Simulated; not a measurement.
Input, command and steps of a relaxation.

```yaml
crystal:
  lattice:
    - [7.78312, -1.775819, 0.0]
    - [7.78312, 1.775819, 0.0]
    - [-3.659649, 0.0, 13.824733]
  atoms:
    - { symbol: Nb, position: [0.0, 0.0, 0.0] }
    - { symbol: Nb, position: [0.5, 0.5, 0.5] }
    - { symbol: Nb, position: [0.569045, 0.569045, 0.174313] }
    - { symbol: Nb, position: [0.430955, 0.430955, 0.825687] }
    - { symbol: Nb, position: [0.8037585, 0.8037585, 0.689884] }
    - { symbol: Nb, position: [0.1962415, 0.1962415, 0.310116] }
    - { symbol: Nb, position: [0.7891315, 0.7891315, 0.200246] }
    - { symbol: Nb, position: [0.2108685, 0.2108685, 0.799754] }
    - { symbol: Nb, position: [0.663818, 0.663818, 0.971368] }
    - { symbol: Nb, position: [0.336182, 0.336182, 0.028632] }
    - { symbol: Nb, position: [0.9971415, 0.9971415, 0.337253] }
    - { symbol: Nb, position: [0.0028585, 0.0028585, 0.662747] }
    - { symbol: Nb, position: [0.82323, 0.82323, 0.458313] }
    - { symbol: Nb, position: [0.17677, 0.17677, 0.541687] }
    - { symbol: As, position: [0.827049, 0.827049, 0.889129] }
    - { symbol: As, position: [0.172951, 0.172951, 0.110871] }
    - { symbol: As, position: [0.626817, 0.626817, 0.397873] }
    - { symbol: As, position: [0.373183, 0.373183, 0.602127] }
    - { symbol: As, position: [0.629549, 0.629549, 0.66509] }
    - { symbol: As, position: [0.370451, 0.370451, 0.33491] }
    - { symbol: As, position: [0.935973, 0.935973, 0.15122] }
    - { symbol: As, position: [0.064027, 0.064027, 0.84878] }
basis:
  ecutwfc: 420
kpoints:
  mp_grid: { grid: [10, 10, 4] }
hamiltonian:
  xc: pbe
scf:
  occupations: { method: gaussian, width: 0.1 }
output:
  forces: true
  stress: true
  eigenvalues: true
  write_density: true
  write_potential: true
  elf: true
  volumetric_format: npy
relax:
  adjacent_minimum: "off"
  f_tol: 0.005
  max_steps: 80
  cell: { stress_tol: 0.05 }
```

```bash
dft run input.yaml --threads 4 --pin off --max-ram 10240MiB --backend cpu --events-out ev --progress --plain --runs-dir out
```

Level of theory: DFT PBE, scalar-relativistic, plane waves, PAW.

Of 7 frames 6 are shown, positions in Å and forces in eV/Å; the SCF threshold varies from step to step. Steps run on the plane waves of an earlier cell, with a Pulay correction in the pressure. The basis is chosen afresh for the last frame, the zero of the energies, and at times for earlier ones too; energy and pressure step there, also at an unchanged geometry. The mark taken_back stands on steps that the optimiser undid.

```xyz
22
Lattice="7.7831 -1.7758 0.0000 7.7831 1.7758 0.0000 -3.6596 0.0000 13.8247" Properties=species:S:1:pos:R:3:forces:R:3 pbc="T T T" step=1 free_energy_over_end_meV_per_atom=2.44 pressure_GPa=-1.75
Nb    0.0000    0.0000    0.0000    0.0000    0.0000    0.0000
Nb    5.9533    0.0000    6.9124    0.0000    0.0000    0.0000
Nb    8.2200    0.0000    2.4098    0.0768    0.0000    0.0185
Nb    3.6866    0.0000   11.4149   -0.0768    0.0000   -0.0185
Nb    9.9868    0.0000    9.5375    0.0775    0.0000    0.0433
Nb    1.9198    0.0000    4.2873   -0.0775    0.0000   -0.0433
Nb   11.5510    0.0000    2.7683   -0.1370    0.0000    0.0045
Nb    0.3556    0.0000   11.0564    0.1370    0.0000   -0.0045
Nb    6.7783    0.0000   13.4289    0.1223    0.0000    0.0470
Nb    5.1283    0.0000    0.3958   -0.1223    0.0000   -0.0470
Nb   14.2875    0.0000    4.6624    0.2025    0.0000    0.0845
Nb   -2.3809    0.0000    9.1623   -0.2025    0.0000   -0.0845
Nb   11.1373    0.0000    6.3361   -0.0749    0.0000   -0.1100
Nb    0.7693    0.0000    7.4887    0.0749    0.0000    0.1100
As    9.6201    0.0000   12.2920    0.0133    0.0000    0.0396
As    2.2864    0.0000    1.5328   -0.0133    0.0000   -0.0396
As    8.3011    0.0000    5.5005   -0.0170    0.0000    0.1298
As    3.6055    0.0000    8.3242    0.0170    0.0000   -0.1298
As    7.3657    0.0000    9.1947    0.0310    0.0000    0.0125
As    4.5409    0.0000    4.6300   -0.0310    0.0000   -0.0125
As   14.0162    0.0000    2.0906   -0.0078    0.0000    0.0517
As   -2.1096    0.0000   11.7342    0.0078    0.0000   -0.0517
22
Lattice="7.6935 -1.7530 0.0185 7.6935 1.7530 0.0185 -3.5846 0.0000 13.6661" Properties=species:S:1:pos:R:3:forces:R:3 pbc="T T T" step=2 free_energy_over_end_meV_per_atom=8.64 pressure_GPa=4.64 taken_back
Nb    0.0000    0.0000    0.0000    0.0000    0.0000    0.0000
Nb    5.9012    0.0000    6.8516    0.0000    0.0000    0.0000
Nb    8.1420    0.0000    2.4341   -0.2006    0.0000   -0.2031
Nb    3.6604    0.0000   11.2690    0.2006    0.0000    0.2031
Nb    9.8991    0.0000    9.4680    0.1554    0.0000    0.0361
Nb    1.9033    0.0000    4.2351   -0.1554    0.0000   -0.0361
Nb   11.3821    0.0000    2.7627    0.4000    0.0000    0.1133
Nb    0.4203    0.0000   10.9404   -0.4000    0.0000   -0.1133
Nb    6.8077    0.0000   13.2670   -0.2657    0.0000    0.0412
Nb    4.9947    0.0000    0.4362    0.2657    0.0000   -0.0412
Nb   14.2001    0.0000    4.6810   -0.2127    0.0000   -0.1796
Nb   -2.3977    0.0000    9.0221    0.2127    0.0000    0.1796
Nb   10.9732    0.0000    6.2085    0.2668    0.0000    0.2871
Nb    0.8292    0.0000    7.4946   -0.2668    0.0000   -0.2871
As    9.5468    0.0000   12.2132    0.0798    0.0000    0.0376
As    2.2556    0.0000    1.4899   -0.0798    0.0000   -0.0376
As    8.2538    0.0000    5.5353   -0.0634    0.0000    0.0735
As    3.5486    0.0000    8.1678    0.0634    0.0000   -0.0735
As    7.2787    0.0000    9.1399   -0.1193    0.0000    0.0069
As    4.5237    0.0000    4.5632    0.1193    0.0000   -0.0069
As   13.8469    0.0000    2.1290    0.1090    0.0000   -0.0914
As   -2.0445    0.0000   11.5742   -0.1090    0.0000    0.0914
22
Lattice="7.7527 -1.7683 0.0020 7.7527 1.7683 0.0020 -3.6417 0.0000 13.7884" Properties=species:S:1:pos:R:3:forces:R:3 pbc="T T T" step=3 free_energy_over_end_meV_per_atom=0.15 pressure_GPa=0.03
Nb    0.0000    0.0000    0.0000    0.0000    0.0000    0.0000
Nb    5.9319    0.0000    6.8963    0.0000    0.0000    0.0000
Nb    8.1921    0.0000    2.4094   -0.0015    0.0000   -0.0200
Nb    3.6716    0.0000   11.3831    0.0015    0.0000    0.0200
Nb    9.9589    0.0000    9.5207    0.0144    0.0000    0.0370
Nb    1.9048    0.0000    4.2719   -0.0144    0.0000   -0.0370
Nb   11.4937    0.0000    2.7646    0.0098    0.0000    0.0352
Nb    0.3700    0.0000   11.0279   -0.0098    0.0000   -0.0352
Nb    6.7796    0.0000   13.3889    0.0249    0.0000    0.0156
Nb    5.0841    0.0000    0.4036   -0.0249    0.0000   -0.0156
Nb   14.2593    0.0000    4.6642    0.0380    0.0000    0.0096
Nb   -2.3956    0.0000    9.1283   -0.0380    0.0000   -0.0096
Nb   11.0828    0.0000    6.2900   -0.0260    0.0000   -0.0109
Nb    0.7809    0.0000    7.5025    0.0260    0.0000    0.0109
As    9.5887    0.0000   12.2737    0.0027    0.0000    0.0209
As    2.2751    0.0000    1.5188   -0.0027    0.0000   -0.0209
As    8.2818    0.0000    5.5211    0.0033    0.0000    0.0888
As    3.5820    0.0000    8.2714   -0.0033    0.0000   -0.0888
As    7.3305    0.0000    9.1839   -0.0075    0.0000    0.0181
As    4.5332    0.0000    4.6086    0.0075    0.0000   -0.0181
As   13.9584    0.0000    2.0969    0.0074    0.0000    0.0078
As   -2.0947    0.0000   11.6956   -0.0074    0.0000   -0.0078
22
Lattice="7.7478 -1.7683 0.0014 7.7478 1.7683 0.0014 -3.6405 0.0000 13.7987" Properties=species:S:1:pos:R:3:forces:R:3 pbc="T T T" step=4 free_energy_over_end_meV_per_atom=-0.02 pressure_GPa=-0.02
Nb    0.0000    0.0000    0.0000    0.0000    0.0000    0.0000
Nb    5.9276    0.0000    6.9008    0.0000    0.0000    0.0000
Nb    8.1906    0.0000    2.3984    0.0095    0.0000    0.0055
Nb    3.6646    0.0000   11.4031   -0.0095    0.0000   -0.0055
Nb    9.9570    0.0000    9.5356   -0.0129    0.0000   -0.0220
Nb    1.8982    0.0000    4.2660    0.0129    0.0000    0.0220
Nb   11.4890    0.0000    2.7723   -0.0128    0.0000   -0.0027
Nb    0.3661    0.0000   11.0292    0.0128    0.0000    0.0027
Nb    6.7790    0.0000   13.3958   -0.0008    0.0000    0.0137
Nb    5.0762    0.0000    0.4058    0.0008    0.0000   -0.0137
Nb   14.2644    0.0000    4.6707   -0.0102    0.0000   -0.0193
Nb   -2.4092    0.0000    9.1308    0.0102    0.0000    0.0193
Nb   11.0717    0.0000    6.2787   -0.0162    0.0000    0.0012
Nb    0.7835    0.0000    7.5228    0.0162    0.0000   -0.0012
As    9.5754    0.0000   12.2866   -0.0088    0.0000    0.0077
As    2.2798    0.0000    1.5149    0.0088    0.0000   -0.0077
As    8.2851    0.0000    5.5461    0.0177    0.0000    0.0017
As    3.5701    0.0000    8.2554   -0.0177    0.0000   -0.0017
As    7.3177    0.0000    9.1939   -0.0023    0.0000    0.0089
As    4.5375    0.0000    4.6076    0.0023    0.0000   -0.0089
As   13.9528    0.0000    2.1004   -0.0121    0.0000    0.0072
As   -2.0977    0.0000   11.7011    0.0121    0.0000   -0.0072
22
Lattice="7.7475 -1.7681 0.0022 7.7475 1.7681 0.0022 -3.6389 0.0000 13.8002" Properties=species:S:1:pos:R:3:forces:R:3 pbc="T T T" step=5 free_energy_over_end_meV_per_atom=-0.03 pressure_GPa=-0.01
Nb    0.0000    0.0000    0.0000    0.0000    0.0000    0.0000
Nb    5.9281    0.0000    6.9023    0.0000    0.0000    0.0000
Nb    8.1909    0.0000    2.4017   -0.0033    0.0000   -0.0013
Nb    3.6652    0.0000   11.4030    0.0033    0.0000    0.0013
Nb    9.9557    0.0000    9.5351    0.0008    0.0000    0.0076
Nb    1.9004    0.0000    4.2695   -0.0008    0.0000   -0.0076
Nb   11.4876    0.0000    2.7741    0.0021    0.0000    0.0009
Nb    0.3685    0.0000   11.0305   -0.0021    0.0000   -0.0009
Nb    6.7804    0.0000   13.4008   -0.0022    0.0000   -0.0116
Nb    5.0757    0.0000    0.4038    0.0022    0.0000    0.0116
Nb   14.2651    0.0000    4.6706   -0.0031    0.0000    0.0040
Nb   -2.4090    0.0000    9.1341    0.0031    0.0000   -0.0040
Nb   11.0710    0.0000    6.2808   -0.0003    0.0000   -0.0010
Nb    0.7852    0.0000    7.5239    0.0003    0.0000    0.0010
As    9.5765    0.0000   12.2885    0.0000    0.0000   -0.0010
As    2.2796    0.0000    1.5161    0.0000    0.0000    0.0010
As    8.2866    0.0000    5.5487   -0.0016    0.0000   -0.0016
As    3.5696    0.0000    8.2559    0.0016    0.0000    0.0016
As    7.3165    0.0000    9.1971    0.0036    0.0000   -0.0016
As    4.5397    0.0000    4.6075   -0.0036    0.0000    0.0016
As   13.9507    0.0000    2.1014    0.0101    0.0000   -0.0048
As   -2.0945    0.0000   11.7033   -0.0101    0.0000    0.0048
22
Lattice="7.7471 -1.7683 0.0018 7.7471 1.7683 0.0018 -3.6396 0.0000 13.7987" Properties=species:S:1:pos:R:3:forces:R:3 pbc="T T T" step=7 free_energy_over_end_meV_per_atom=0.00 pressure_GPa=0.00
Nb    0.0000    0.0000    0.0000    0.0000    0.0000    0.0000
Nb    5.9273    0.0000    6.9011    0.0000    0.0000    0.0000
Nb    8.1909    0.0000    2.4001   -0.0016    0.0000    0.0005
Nb    3.6637    0.0000   11.4021    0.0016    0.0000   -0.0005
Nb    9.9548    0.0000    9.5344    0.0005    0.0000    0.0000
Nb    1.8997    0.0000    4.2678   -0.0005    0.0000    0.0000
Nb   11.4872    0.0000    2.7728    0.0015    0.0000   -0.0001
Nb    0.3674    0.0000   11.0294   -0.0015    0.0000    0.0001
Nb    6.7788    0.0000   13.3971    0.0001    0.0000    0.0021
Nb    5.0758    0.0000    0.4051   -0.0001    0.0000   -0.0021
Nb   14.2632    0.0000    4.6698   -0.0004    0.0000    0.0002
Nb   -2.4086    0.0000    9.1323    0.0004    0.0000   -0.0002
Nb   11.0692    0.0000    6.2796    0.0003    0.0000    0.0006
Nb    0.7853    0.0000    7.5226   -0.0003    0.0000   -0.0006
As    9.5744    0.0000   12.2873   -0.0007    0.0000   -0.0004
As    2.2801    0.0000    1.5149    0.0007    0.0000    0.0004
As    8.2856    0.0000    5.5468   -0.0007    0.0000    0.0012
As    3.5690    0.0000    8.2554    0.0007    0.0000   -0.0012
As    7.3164    0.0000    9.1951   -0.0003    0.0000   -0.0006
As    4.5382    0.0000    4.6070    0.0003    0.0000    0.0006
As   13.9509    0.0000    2.1007   -0.0004    0.0000    0.0000
As   -2.0963    0.0000   11.7014    0.0004    0.0000    0.0000
```

It took 32 min on 4 threads of Intel(R) Xeon(R) Processor @ 2.50GHz (Skylake/Cascade Lake), on a shared host, peak memory 5.3 GiB.